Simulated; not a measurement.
Values for one crystal, relaxed and computed with plane-wave PAW r²SCAN; other levels are named.

- Volume per atom: 13.60 Å³
- Electronic character: metallic (no gap)
- Density of states at the Fermi level: 0.28 states/eV per atom (mean over ±0.08 eV)
- Formation energy from the elements (no fitted shifts): -0.054 eV/atom

Problem. Which of these materials gives this?
(A) Co5Ge7, I4mm (Pearson symbol tI24)
(B) SiGe, CsCl type
(C) CoSi2, fluorite or antifluorite type
(D) SiGe, R-3m (Ge on 3a, Si on 3b)

Solution. A, Co5Ge7, I4mm (Pearson symbol tI24)

The start of the workflow was typed in or built on a structure type; neither database checked (COD, Materials Project) lists it. Its standing as an ambient phase is unchecked. Symmetry was held in the r²SCAN relaxation; whether a distortion lowers the energy is not shown. The workflow began spin-polarised and lost its moments. The references are the lowest solids computed at this level, not always the standard phases. Scalar-relativistic: spin–orbit coupling is off unless named, which matters more the heavier the elements.

Potentials: the earlier of the program's two PAW sets.
